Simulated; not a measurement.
AlP (zinc blende, F-43m) at seven volumes, plane-wave PAW LDA, scaled uniformly. One row is withheld.

```tsv
V (Å³/atom)	P (GPa)
18.250	?
18.852	6.33
19.453	2.92
20.055	0.00
20.657	-2.50
21.258	-4.65
21.860	-6.48
```

### Question
Fit the shown pressures and predict the withheld one.

### Answer
P = (3/2)B₀(x^(7/2) − x^(5/2))[1 + (3/4)(B′ − 4)(x − 1)] with x = (V₀/V)^(2/3). Least squares on the six rows gives V₀ = 20.055 Å³/atom, B₀ = 90.0 GPa, B′ = 4.16. At V = 18.250, x = 1.0649 and P = 10.33 GPa. The run itself gave 10.29 GPa.

The LDA relaxation kept the symmetry of its start; phonons on a q-mesh show no instability.

Potentials: the earlier of the program's two PAW sets. The files were generated under PBE; for other functionals the program regenerates the frozen cores, and for LDA and PBEsol the local potential too.
